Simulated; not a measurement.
Given:

VSi₂ (space group P6_422)

```cif
data_Si6V3
_chemical_formula_sum 'V3 Si6'
_space_group_name_H-M_alt 'P 1'
_space_group_IT_number 1
_cell_length_a 4.56609
_cell_length_b 4.56609
_cell_length_c 6.36618
_cell_angle_alpha 90.000
_cell_angle_beta 90.000
_cell_angle_gamma 120.000
loop_
_space_group_symop_operation_xyz
  'x, y, z'
loop_
_atom_site_label
_atom_site_type_symbol
_atom_site_fract_x
_atom_site_fract_y
_atom_site_fract_z
_atom_site_occupancy
V1 V 0.00000 0.50000 0.33333 1
V2 V 0.50000 0.00000 0.00000 1
V3 V 0.50000 0.50000 0.66667 1
Si1 Si 0.83716 0.67432 0.00000 1
Si2 Si 0.16284 0.83716 0.66667 1
Si3 Si 0.32568 0.16284 0.33333 1
Si4 Si 0.16284 0.32568 0.00000 1
Si5 Si 0.83716 0.16284 0.66667 1
Si6 Si 0.67432 0.83716 0.33333 1
```

The volume is varied about the relaxed value V₀ at fixed cell shape. The atoms relax within the cell's symmetry.

Method: PBE (plane waves to 420 eV, PAW, scalar-relativistic). k mesh 12×12×8 (Γ-centred), Fermi-Dirac smearing 0.05 eV. The energy includes the smearing's −TS. Stress and pressure are positive under compression. With the shape held, the modulus is that of even scaling; a crystal free to change shape is softer. VSi2 is run without spin polarisation. VSi2 was relaxed with its symmetry unable to fall. The zero of ΔE is the relaxed starting cell.

The scan covers V/V₀ from 0.840 to 1.160 in 9 points.

Task: What pressure does the cell carry at V/V₀ = 0.840?

Result: 44.3 GPa.

Task: What is ΔE at V/V₀ = 1.160?

Result: 136 meV/atom.

Task: What is ΔE at V/V₀ = 0.840?

Result: 243 meV/atom.

(Under strain, the slope of the energy per volume gives the stress and its curvature an elastic modulus.)
